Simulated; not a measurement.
Q: Band gap from PBEsol minus that from r²SCAN (eV), each on its own relaxed cell (plane waves, PAW; no spin–orbit coupling, no Hubbard U), over 14 phases of the class «nitrides»: what sign and size do you expect?

A: Mean -0.55 eV, median -0.50 eV, mean absolute 0.55 eV; eight in ten lie between -0.79 and -0.28 eV, and 0 % are above zero.

Some cases that may be named, with their rank among the 14 from the lowest: AlN, rock salt -0.97 eV (rank 1); Si3N4, P6_3/m (Si on 6h, N on 2d, N on 6h) -0.80 eV (rank 2); ZnSnN2, R-3m (Zn on 3a, Sn on 3b, N on 6c) -0.51 eV (rank 7); BeSnN2, R-3m (Sn on 3b, Be on 3a, N on 6c) -0.49 eV (rank 8); LaN, Pnma (La on 4c, N on 4c) -0.28 eV (rank 13); CdSnN2, R-3m (Cd on 3a, Sn on 3b, N on 6c) -0.24 eV (rank 14). A gap can't fall below zero: where PBEsol closes it, the difference is no larger than the r²SCAN gap itself, so small differences in narrow-gap phases need not mean that the functionals agree better there.

The phases are those computed here (of each formula those with measured values and the lowest at some level), not a balanced benchmark, and neither functional is the truth. Pairs that end in unlike spin orders or unlike minima (c/a over 6 % apart, 30 % for weakly bound crystals), magnets with 4f shells, solids of gases and phases set aside for tests are left out.

Built on a structure type that need not be the filed one of that space group: LaN, Pnma (La on 4c, N on 4c). Typed or built starts, not in the databases checked: ZnSnN2, R-3m (Zn on 3a, Sn on 3b, N on 6c); BeSnN2, R-3m (Sn on 3b, Be on 3a, N on 6c); LaN, Pnma (La on 4c, N on 4c); CdSnN2, R-3m (Cd on 3a, Sn on 3b, N on 6c). Not the usual ambient phase: AlN, rock salt. Standing as an ambient phase not checked: LaN, Pnma (La on 4c, N on 4c). Unstable at this level: ZnSnN2, R-3m (Zn on 3a, Sn on 3b, N on 6c) with PBEsol; LaN, Pnma (La on 4c, N on 4c) with PBEsol. All cells were relaxed under the symmetry of their starts (and spin orders); stability against distortions was not tested throughout. Spin–orbit coupling is left out wherever it is not named.

Potentials: the earlier of the program's two PAW sets. The files were generated under PBE; for other functionals the program regenerates the frozen cores, and for LDA and PBEsol the local potential too.

The program is a plane-wave DFT code.
